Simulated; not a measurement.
### Question
Each is relaxed and computed with DFT-PBEsol with PAW potentials. Which is the only one with a gap?
(A) ZrSi, Cmcm (Zr on 4c, Si on 4c)
(B) SrGe2Au2, I4/mmm (Sr on 2a, Ge on 4e, Au on 4d)
(C) ZrGe2, Cmcm (Zr on 4c, Ge on 4c, Ge on 4c)
(D) SrZrO3, R3c (Sr on 6a, Zr on 6a, O on 18b)

### Answer
D, SrZrO3, R3c (Sr on 6a, Zr on 6a, O on 18b). SrZrO3: gap 3.75 eV (indirect); SrGe2Au2: metal; ZrSi: metal; ZrGe2: metal. Typed or built starts, not in the databases checked: SrZrO3, R3c (Sr on 6a, Zr on 6a, O on 18b). Standing as an ambient phase not checked: SrGe2Au2, I4/mmm (Sr on 2a, Ge on 4e, Au on 4d); ZrSi, Cmcm (Zr on 4c, Si on 4c); ZrGe2, Cmcm (Zr on 4c, Ge on 4c, Ge on 4c). All cells were relaxed under the symmetry of their starts (and spin orders); stability against distortions was not tested throughout. Rows with no word on spin ran without spin polarisation. Scalar-relativistic: spin–orbit coupling is off unless named, which matters more the heavier the elements.

Potentials: the later of the program's two PAW sets.
